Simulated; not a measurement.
PbS (rock salt, space group No. 225) at seven volumes, PBE (plane waves, PAW), scaled uniformly. One row is withheld.

| V (Å³/atom) | P (GPa) | gap on the k-mesh (eV) |
|---|---|---|
| 24.677 | 6.11 | 0.13 |
| 25.490 | 3.74 | 0.27 |
| 26.304 | 1.72 | 0.39 |
| 27.118 | 0.00 | 0.49 |
| 27.931 | -1.46 | 0.58 |
| 28.745 | -2.71 | 0.67 |
| 29.558 | ? | ? |

Problem. Fit the shown pressures and predict the withheld one.

Solution. P = (3/2)B₀(x^(7/2) − x^(5/2))[1 + (3/4)(B′ − 4)(x − 1)] with x = (V₀/V)^(2/3). Least squares on the six rows gives V₀ = 27.119 Å³/atom, B₀ = 52.8 GPa, B′ = 4.33. At V = 29.558, x = 0.9442 and P = -3.78 GPa. The run itself gave -3.77 GPa.

Problem. Do the same for the gap.

Solution. A parabola in y = ln(V/V₀) gives E_g = 0.49 + (3.3)y + (-5)y² eV; at y = 0.0861 that is 0.74 eV. The run gave 0.74 eV.

Space group Fm-3m (rock salt). Symmetry was held in the PBE relaxation; of distortions, only those at the zone centre were tested. Scalar-relativistic: spin–orbit coupling is off unless named, which matters more the heavier the elements.

Potentials: the later of the program's two PAW sets.
